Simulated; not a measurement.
Input:

Input:
```yaml
crystal:
  lattice:
    - [0.5249517418, 0.2822694712, -6.787510814]
    - [0.463916804, -6.6944289122, 0.0]
    - [-6.705357102, 0.0, 0.0]
  atoms:
    - { symbol: Mo, position: [0.5907858254, 0.4586400343, 0.7632250321] }
    - { symbol: Mo, position: [0.4092141746, 0.5413599657, 0.2367749679] }
    - { symbol: Mo, position: [0.44781799, 0.7623806514, 0.5844587454] }
    - { symbol: Mo, position: [0.55218201, 0.2376193486, 0.4155412546] }
    - { symbol: Ru, position: [0.761918201, 0.5891305659, 0.4495853067] }
    - { symbol: Ru, position: [0.238081799, 0.4108694341, 0.5504146933] }
    - { symbol: Se, position: [0.7833686874, 0.7868210224, 0.7769243398] }
    - { symbol: Se, position: [0.2166313126, 0.2131789776, 0.2230756602] }
    - { symbol: Se, position: [0.8828033855, 0.2847652689, 0.6223153681] }
    - { symbol: Se, position: [0.1171966145, 0.7152347311, 0.3776846319] }
    - { symbol: Se, position: [0.2716499962, 0.6265302009, 0.8703336081] }
    - { symbol: Se, position: [0.7283500038, 0.3734697991, 0.1296663919] }
    - { symbol: Se, position: [0.6187325971, 0.8689808042, 0.2695315183] }
    - { symbol: Se, position: [0.3812674029, 0.1310191958, 0.7304684817] }
kpoints:
  mp_grid: { grid: [4, 4, 4] }
hamiltonian:
  xc: r2scan
  pseudopotentials: { kind: paw }
scf:
  occupations: { method: gaussian, width: 0.01 }
relax:
  f_tol: 0.01
  max_steps: 60
  cell: { stress_tol: 0.008 }
output: { eigenvalues: true }
```

Output (shortened):

```
Pseudopotential: Mo, paw, valence charge 14
Pseudopotential: Ru, paw, valence charge 16
Pseudopotential: Se, paw, valence charge 16
Functional definition: r2SCAN
Crystal: 14 atoms, lattice volume = 304.681 Å³
Basis set: ecut = 500 eV, 7753 PW (Γ), exchange–correlation on 200×200×200 points (64 copies of the dense FFT grid, shifted against one another)
Bands: 130, of which v1, the nominal top of the filled ones, is band 108 counted from 1 (107 counted from 0)
Symmetry: 2 space group operations
Space group: P-1 (ITA 2), of the structure as read, at distance tolerance 6.7e-5 Å
k-points: 36 of 64
SCF 1 converged in 11 iterations: F = -75486.257337 eV  dr2 = 4.58e-8
relax step   1: F+E_penalty+E_count = -75486.25733698 eV  Δ(F+E_penalty+E_count) = +0.000e0 eV  max|allowed force component| = 3.732e-3 eV/Å  Δτ_max = 0.0000 Å  P = -0.002 GPa  Ω = 304.681 Å³  (11 SCF iters, dr2 threshold 1.00e-7 eV, accepted)
Crystal: 14 atoms, lattice volume = 304.746 Å³
Basis set: ecut = 500 eV, 7749 PW (Γ), exchange–correlation on 200×200×200 points (64 copies of the dense FFT grid, shifted against one another)
SCF 2 converged in 10 iterations: F = -75486.257373 eV  dr2 = 3.03e-10
relax step   2: F+E_penalty+E_count = -75486.25737278 eV  Δ(F+E_penalty+E_count) = -3.580e-5 eV  max|allowed force component| = 3.443e-3 eV/Å  Δτ_max = 0.0030 Å  P = +0.002 GPa  Ω = 304.746 Å³  energy of the carried Pulay correction = -1.231e-5 eV  (10 SCF …
Crystal: 14 atoms, lattice volume = 304.728 Å³
Basis set: ecut = 500 eV, 7745 PW (Γ), exchange–correlation on 200×200×200 points (64 copies of the dense FFT grid, shifted against one another)
SCF 3 converged in 8 iterations: F = -75486.257379 eV  dr2 = 5.69e-10
relax step   3: F+E_penalty+E_count = -75486.25737937 eV  Δ(F+E_penalty+E_count) = -6.598e-6 eV  max|allowed force component| = 3.643e-3 eV/Å  Δτ_max = 0.0010 Å  P = -0.002 GPa  Ω = 304.728 Å³  energy of the carried Pulay correction = -8.660e-6 eV  (8 SCF …
Crystal: 14 atoms, lattice volume = 304.730 Å³
Basis set: ecut = 500 eV, 7747 PW (Γ), exchange–correlation on 200×200×200 points (64 copies of the dense FFT grid, shifted against one another)
SCF 4 converged in 8 iterations: F = -75486.257383 eV  dr2 = 8.56e-11
relax step   4: F+E_penalty+E_count = -75486.25738263 eV  Δ(F+E_penalty+E_count) = -3.252e-6 eV  max|allowed force component| = 4.123e-4 eV/Å  Δτ_max = 0.0003 Å  P = +0.000 GPa  Ω = 304.730 Å³  energy of the carried Pulay correction = -8.965e-6 eV  (8 SCF …
Crystal: 14 atoms, lattice volume = 304.730 Å³
SCF 5 converged in 8 iterations: F = -75486.257382 eV  dr2 = 8.08e-13
relax step   5: F+E_penalty+E_count = -75486.25738205 eV  Δ(F+E_penalty+E_count) = +5.761e-7 eV  max|allowed force component| = 4.093e-4 eV/Å  Δτ_max = 0.0000 Å  P = +0.000 GPa  Ω = 304.730 Å³  stress off target by 1.35e-3 GPa  SCF on the basis re-selected at …
SCF converged after 8 iterations
Stability not checked: this state was not tested for a lower state beside it, because too few of the mixer's solves of this state at the end of the SCF gave a …
Free energy (F): -75486.257382 eV
Harris-Foulkes:  -75486.257382 eV  (|F-HF|=1.46e-11)
Internal energy: -75486.257382 eV  (E = F + TS)
E sigma→0 (E₀):  -75486.257382 eV
Fermi energy:    11.309409 eV
--- Per-component energies (eV) ---
  E_band       = -4138.688675
  E_kinetic    = 3747.665327
  E_local      = -32403.933031  (includes V_loc(G=0)·N_el)
  E_nonlocal   = -3499.425821
  E_hartree    = 14832.265341
  E_xc         = -1870.988468
  E_vxc        = -2406.907025  (∫ρ·V_xc dr)
  E_paw        = -35231.626919  (= ΣΔE_a)
  E_vpaw       = 612.774813  (= ΣTr[D̂ρ^β])
  E_aug_tail   = -0.001484  (compensation charges beyond the density's cutoff)
  E_vtau       = 146.607832  (kinetic-family band-sum trace: ∫τ·v_τ [+ j·A + Jᵃ·Aᵃ] dr)
  E_ewald      = -21044.587440
  E_core_change = -15.624888  (= ΣΔE_core)
  E_smearing   =  0.000000  (= −TS)
  E_closure    = 0.000000  (closes the sum)
  Σ components = -75486.257382   (vs F -75486.257382, Δ=0.00e0)
--- Forces (eV/Å), atoms counted from 1 ---
  atom   1  Mo    -0.00009344     0.00007414     0.00038658
  atom   2  Mo     0.00009344    -0.00007414    -0.00038658
  atom   3  Mo     0.00026420    -0.00034498    -0.00040932
  atom   4  Mo    -0.00026420     0.00034498     0.00040932
  atom   5  Ru    -0.00012128    -0.00025249     0.00020613
  atom   6  Ru     0.00012128     0.00025249    -0.00020613
  atom   7  Se     0.00005658     0.00002145     0.00002462
  atom   8  Se    -0.00005658    -0.00002145    -0.00002462
  atom   9  Se    -0.00001045     0.00002758     0.00005607
  atom  10  Se     0.00001045    -0.00002758    -0.00005607
  atom  11  Se     0.00003664     0.00006794    -0.00012463
  atom  12  Se    -0.00003664    -0.00006794     0.00012463
  atom  13  Se    -0.00024430     0.00008222     0.00014904
  atom  14  Se     0.00024430    -0.00008222    -0.00014904
  max |Σ_I F_I| component: 0.00e0 eV/Å
--- Stress (GPa, compression-positive) ---
       -0.000047       0.000114       0.000258
        0.000114       0.000502       0.000786
        0.000258       0.000786       0.000528
  P = ⅓ Tr σ = 0.0003 GPa (0.003 kbar)
--- Band table (eV; the first three rows and the last of 36) ---
  k-point 0: bands = ["-63.9421", "-63.9409", "-51.9551", "-51.8706", "-51.8520", "-51.7734", "-37.5324", "-37.5323", "-37.5281", "-37.5278", "-37.5226", "-37.5222", "-37.5208", "-37.5206", "-37.5159", "-37.5158", "-37.5096", "-37.5096", "-37.5040", …
  k-point 1: bands = ["-63.9421", "-63.9409", "-51.9545", "-51.8711", "-51.8527", "-51.7727", "-37.5324", "-37.5323", "-37.5281", "-37.5278", "-37.5226", "-37.5222", "-37.5208", "-37.5206", "-37.5159", "-37.5158", "-37.5096", "-37.5096", "-37.5040", …
  k-point 2: bands = ["-63.9421", "-63.9409", "-51.9538", "-51.8717", "-51.8534", "-51.7721", "-37.5324", "-37.5323", "-37.5281", "-37.5278", "-37.5226", "-37.5222", "-37.5208", "-37.5207", "-37.5159", "-37.5158", "-37.5097", "-37.5096", "-37.5040", …
  k-point 35: bands = ["-63.9416", "-63.9413", "-51.9525", "-51.8731", "-51.8545", "-51.7709", "-37.5324", "-37.5323", "-37.5281", "-37.5277", "-37.5226", "-37.5222", "-37.5208", "-37.5206", "-37.5159", "-37.5158", "-37.5096", "-37.5096", "-37.5040", …
--- Relaxed structure (4 steps of the walk, 4 accepted, 1 SCFs on fresh bases) ---
  F+E_penalty+E_count = -75486.25738205 eV   max|allowed force component| = 4.093e-4 eV/Å   (the final SCF, on the basis selected at the relaxed cell)
  cell:  # Å, volume = 304.7298 Å³
    - [0.5225884989257263, 0.28623491233144627, -6.789001806483502]
    - [0.4667587362658794, -6.693924814980025, 0.00431334567153386]
    - [-6.705655087945722, 0.0028259214136047437, -0.0022401650186055153]
  atoms:
    - { symbol: Mo, position: [0.5906949305134788, 0.45883142355480283, 0.7631825439024547] }
    - { symbol: Mo, position: [0.4093050694865212, 0.5411685764451973, 0.23681745609754568] }
    - { symbol: Mo, position: [0.447917449557058, 0.7623939912923736, 0.5845703674388535] }
    - { symbol: Mo, position: [0.5520825504429421, 0.23760600870762658, 0.4154296325611465] }
    - { symbol: Ru, position: [0.7618819584051637, 0.5892653488592245, 0.44952789121555065] }
    - { symbol: Ru, position: [0.23811804159483632, 0.4107346511407757, 0.5504721087844495] }
    - { symbol: Se, position: [0.7833769492314813, 0.7872698644441124, 0.7768701921311896] }
    - { symbol: Se, position: [0.21662305076851882, 0.2127301355558877, 0.22312980786881031] }
    - { symbol: Se, position: [0.8825651063927963, 0.28514981274297657, 0.6220400738416828] }
    - { symbol: Se, position: [0.11743489360720377, 0.7148501872570237, 0.37795992615831736] }
    - { symbol: Se, position: [0.2717158766824471, 0.6264694483233955, 0.8705754225634127] }
    - { symbol: Se, position: [0.728284123317553, 0.3735305516766048, 0.12942457743658758] }
    - { symbol: Se, position: [0.6189313525220322, 0.8689589765361169, 0.2696284787869421] }
    - { symbol: Se, position: [0.3810686474779678, 0.1310410234638834, 0.730371521213058] }
```

Cost: around 21 core-minutes (rough) on shared cores.

The workflow started from a Materials Project entry (that database holds measured and hypothetical structures alike); the Crystallography Open Database copy checked does not list it. Entries of such low symmetry are often ordered models of mixed-site phases. Its standing as an ambient phase is unchecked. The r²SCAN relaxation kept the symmetry of its start; whether a distortion lowers the energy is not shown. The run is not spin-polarised. Spin–orbit coupling is left out wherever it is not named.

Potentials: the later of the program's two PAW sets.

The program is a plane-wave DFT code.
